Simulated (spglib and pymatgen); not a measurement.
**LaI$_{3}$: one structure**

This cell was written in a non-standard basis with a shifted origin.

```
CELL_PARAMETERS angstrom
      2.22762     7.31468    10.16119
      4.45523     0.00000     0.00000
      2.22762     7.31468     0.00000
ATOMIC_POSITIONS crystal
  I  0.87754 0.36554 0.44866
  I  0.37754 0.66196 0.35582
  I  0.19384 0.92793 0.00758
  I  0.69384 0.09957 0.16430
  I  0.51014 0.36554 0.81606
  I  0.01014 0.66196 0.72322
  La 0.19384 0.27130 0.32084
  La 0.69384 0.75620 0.85104
```

### Question
Reduce this cell to its standard setting and name the space group.

### Answer
Orthorhombic, point group mmm, Pearson symbol oS16; the primitive cell holds 8 atoms. Sites, in one of the equivalent choices of origin:

Space group Cmcm (No. 63); a = 4.455 Å, b = 14.629 Å, c = 10.161 Å, α = β = γ = 90.00°

```
atom  site  symmetry       x       y       z
----  ----  --------  ------  ------  ------
La      4c       m2m  0.5000  0.2425  0.2500
I       8f       m..  0.0000  0.3518  0.0663
I       4c       m2m  0.0000  0.0858  0.2500
```

The structure is the DFT-relaxed one (GGA, GGA+U or r2SCAN) of Materials Project entry mp-27979. Worked out with spglib and pymatgen to 0.01 Å.
